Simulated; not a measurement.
Question: Name crystals whose computed values (plane-wave PAW r²SCAN) fall in these windows: gap (eV) 0.93 to 1.3; electron conductivity mass (mₑ) 4.2 to 5.5.

Answer: 

```
crystal         gap (eV)  electron conductivity mass (mₑ)
--------------  --------  -------------------------------
TbO2, fluorite      1.09                              4.8
```
Others may fit too.

Caveat: open 4f shells can settle in a state that is not the lowest. Spin orders computed, not proven ground states: TbO2, fluorite antiferromagnetic. Standing as an ambient phase not checked: TbO2, fluorite. The cell was relaxed under the symmetry of its start. No Hubbard U is applied. Scalar-relativistic: spin–orbit coupling is off unless named, which matters more the heavier the elements.

Potentials: the later of the program's two PAW sets.
